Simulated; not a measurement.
Settings compared: MgGeAu3

Input:

```yaml
crystal:
  lattice:
    - [5.914445, 0.0, 0.0]
    - [0.0, 5.914445, 0.0]
    - [0.0, 0.0, 5.215387]
  atoms:
    - { symbol: Au, position: [0.0, 0.5, 0.5] }
    - { symbol: Au, position: [0.0, 0.0, 0.5] }
    - { symbol: Au, position: [0.5, 0.0, 0.5] }
    - { symbol: Au, position: [0.5, 0.5, 0.5] }
    - { symbol: Au, position: [0.25, 0.25, 0.81975] }
    - { symbol: Au, position: [0.75, 0.75, 0.18025] }
    - { symbol: Ge, position: [0.25, 0.25, 0.2656] }
    - { symbol: Ge, position: [0.75, 0.75, 0.7344] }
    - { symbol: Mg, position: [0.25, 0.75, 0.0] }
    - { symbol: Mg, position: [0.75, 0.25, 0.0] }
  symmetry: { tolerance: 0.0003 }
kpoints:
  mp_grid: { grid: [3, 3, 4], shift: [0, 0, 0] }
magnetization:
  spin_polarized: false
scf:
  occupations: { method: fermi_dirac, width: 0.0219 }
hamiltonian:
  pseudopotentials: { kind: paw }
  xc: r2scan
basis:
  ecutwfc: 500
output:
  forces: true
  stress: true
  eigenvalues: true
  write_density: true
  write_potential: true
  elf: true
  volumetric_format: npy
```

The command:

```bash
dft run input.yaml --threads 1 --pin off --max-ram 2560MiB --backend cpu --events-out ev --progress --plain --runs-dir out
```

Origin of the cell: a known structure type with other elements, at an estimated volume, so it need not be a known compound.

Output of this run (shortened):

```
Pseudopotentials: kind: paw
Pseudopotential: Au, paw, valence charge 19, recommended cutoff 500 eV (meta_gga), Au.paw
Pseudopotential: Ge, paw, valence charge 14, recommended cutoff 500 eV (meta_gga), Ge.paw
Pseudopotential: Mg, paw, valence charge 10, recommended cutoff 500 eV (meta_gga), Mg.paw
Functional definition: r2SCAN
  exchange = r2scan_x(k0 = k0, k1 = k1, a1 = a1)
  correlation = r2scan_c
Crystal: 10 atoms, lattice volume = 182.438 Å³
Basis set: ecut = 500 eV, 4623 PW (Γ), exchange–correlation on 180×180×160 points (64 copies of the dense FFT grid, shifted against one another)
Bands: 98, of which v1, the nominal top of the filled ones, is band 81 counted from 1 (80 counted from 0)
Symmetry: 16 space group operations
[… 11 lines left out …]
Initial density: superposition of atomic densities (neutral atoms: chi_scale 0, normalization atom), corrected by the library's trained network
Functional: x = r2scan, c = r2scan; τ floored in thin density (d = 2e-4 eV/Å³)
SCF iter   1: F=—  HF=-91439.224595 eV  Δρ=1.25e-2  dr2=3.93e-1  dr2_τ=9.97e-2  defer=6
SCF iter   2: F=—  HF=-91439.218097 eV  Δρ=5.12e-3  dr2=9.63e-2  dr2_τ=6.63e-3  defer=93
SCF iter   3: F=—  HF=-91439.208073 eV  Δρ=1.92e-3  dr2=1.24e-2  dr2_τ=4.58e-4  defer=93
SCF iter   4: F=—  HF=-91439.208540 eV  Δρ=7.23e-4  dr2=1.42e-3  dr2_τ=8.11e-5  defer=93
SCF iter   5: F=—  HF=-91439.207742 eV  Δρ=2.97e-4  dr2=2.06e-4  dr2_τ=5.86e-6  defer=93
SCF iter   6: F=—  HF=-91439.207804 eV  Δρ=9.18e-5  dr2=1.18e-5  dr2_τ=1.14e-6  defer=93
SCF iter   7: F=—  HF=-91439.207643 eV  Δρ=2.75e-5  dr2=1.22e-6  dr2_τ=1.62e-7  defer=93
SCF iter   8: F=—  HF=-91439.207644 eV  Δρ=1.31e-5  dr2=3.62e-7  dr2_τ=6.00e-8  defer=93
SCF iter   9: F=-91439.207644 eV  HF=-91439.207644 eV  Δρ=2.89e-6  dr2=1.87e-8  dr2_τ=1.87e-9
SCF 1 converged in 9 iterations: F = -91439.207644 eV  dr2 = 1.87e-8
SCF converged after 9 iterations
Free energy (F): -91439.207644 eV
Harris-Foulkes:  -91439.207644 eV  (|F-HF|=6.55e-9)
Internal energy: -91439.197474 eV  (E = F + TS)
E sigma→0 (E₀):  -91439.202559 eV
Entropy (-TS):   -0.010169 eV (-1.017 meV/atom)
Fermi energy:    15.593279 eV
--- Per-component energies (eV) ---
  E_band       = -2708.490291
  E_kinetic    = 4023.548288
  E_local      = -21335.885567  (includes V_loc(G=0)·N_el)
  E_nonlocal   = 1477.529322
  E_hartree    = 9025.205483
  E_xc         = -1512.207308
  E_vxc        = -2076.025880  (∫ρ·V_xc dr)
  E_paw        = -63047.075360  (= ΣΔE_a)
  E_vpaw       = -2990.412931  (= ΣTr[D̂ρ^β])
  E_aug_tail   = 0.004376  (compensation charges beyond the density's cutoff)
  E_vtau       = 142.328861  (kinetic-family band-sum trace: ∫τ·v_τ [+ j·A + Jᵃ·Aᵃ] dr)
  E_ewald      = -20067.034818
  E_core_change = -3.281890  (= ΣΔE_core)
  E_smearing   = -0.010169  (= −TS)
  Σ components = -91439.207644   (vs F -91439.207644, Δ=0.00e0)
--- Forces (eV/Å), atoms counted from 1 ---
  atom   1  Au     0.000000     0.000000     0.000000
[… 4 lines left out …]
  atom   6  Au     0.000000     0.000000    -1.361911
  atom   7  Ge     0.000000     0.000000    -1.451727
  atom   8  Ge     0.000000     0.000000     1.451727
  atom   9  Mg     0.000000     0.000000    -0.000000
  atom  10  Mg     0.000000     0.000000     0.000000
  max |Σ_I F_I| component: 0.0 eV/Å
--- Stress (GPa, compression-positive) ---
       13.321244       0.000000       0.000000
        0.000000      13.321244       0.000000
        0.000000       0.000000      18.520255
  P = ⅓ Tr σ = 15.0542 GPa (150.542 kbar)
```

The same input was run again with these changes:

1. `scf.occupations.method` fermi_dirac → gaussian; `scf.occupations.width` 0.0219 → 0.3
2. `scf.n_extra_bands` default → 16; `basis.ecutrho_ratio` default → 9; `hamiltonian.xc` r2scan → pbesol
3. `kpoints.mp_grid.grid` [3, 3, 4] → [2, 2, 3]
4. `hamiltonian.hubbard` default → { sites: [{ species: Au, l: f, u_eff: 30.0 }] }; `scf.max_iter` default → 80

```json
{"run": "base", "end": "converged", "SCF iterations": "9", "P (GPa)": "15.05", "max force component (eV/Å)": "1.452", "moment (μB)": "–", "ΔE(σ→0) (meV/atom)": "0"}
{"run": "1", "end": "converged", "SCF iterations": "10", "P (GPa)": "14.99", "max force component (eV/Å)": "1.425", "moment (μB)": "–", "ΔE(σ→0) (meV/atom)": "-2.06"}
{"run": "2", "end": "converged", "SCF iterations": "8", "P (GPa)": "12.85", "max force component (eV/Å)": "1.323", "moment (μB)": "–", "ΔE(σ→0) (meV/atom)": "–"}
{"run": "3", "end": "converged", "SCF iterations": "9", "P (GPa)": "14.70", "max force component (eV/Å)": "0.991", "moment (μB)": "–", "ΔE(σ→0) (meV/atom)": "-31.24"}
{"run": "4", "end": "input refused", "SCF iterations": "0", "P (GPa)": "–", "max force component (eV/Å)": "–", "moment (μB)": "–", "ΔE(σ→0) (meV/atom)": "–"}
```

Energies are compared only where functional, datasets, charge and starting cell are the same.

Not properties of the system: run 3 (too coarse or loose: `kpoints.mp_grid.grid` = [2, 2, 3]).

Caveats of the base run: no spin-orbit coupling, though heavy elements are present; the k mesh is coarse if the cell is a metal.

Run 1: wide smearing.

The base run took 23 s of wall time on 1 CPU thread(s) of a shared host, from the program's own first density.
